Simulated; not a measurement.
ZrRh (CsCl type), relaxed with r²SCAN (plane waves, PAW): a = b = c = 3.279 Å, α = β = γ = 90.00°.

- ΔH_f (eV/atom): -0.80
- B₀ by P(V) fit (GPa): 175

Q: The same phase is relaxed and computed with PBE in the same code. What are the cell and these values now?

A: a = 3.294 Å, b = 3.294 Å, c = 3.294 Å, α = 90.00°, β = 90.00°, γ = 90.00°.

- ΔH_f (eV/atom) = -0.76
- B₀ by P(V) fit (GPa) = 165

Standing as an ambient phase not checked: ZrRh, CsCl type. All cells were relaxed under the symmetry of their starts (and spin orders); stability against distortions was not tested throughout. Rows with no word on spin ran without spin polarisation. Spin–orbit coupling is left out wherever it is not named.

Potentials: the later of the program's two PAW sets.

The program is a plane-wave DFT code.

Formation energies count from the lowest solids of the elements computed at the same level, not from gases.
